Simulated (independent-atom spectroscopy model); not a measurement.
Model calculation of the refractive index n = 1 − δ + i β from Henke atomic scattering factors, independent atoms; the tables cover 30 eV to 30 keV.

The intended calculation: Y₂Mn₅Co₁₂, density 8.079 g/cm³, photon energy 1486.7 eV.

Question: This was typed. What does the program do?

```yaml
formula: Y12Mn5Co2
density: 8.079   # g/cm3
photon_energy: 1486.7   # eV
```

Answer: It runs and returns δ = 5.787e-04, β = 1.133e-04. The atom counts were typed in reverse order, Y₁₂Mn₅Co₂ for Y₂Mn₅Co₁₂. The sound input gives δ = 6.570e-04 and β = 1.745e-04.
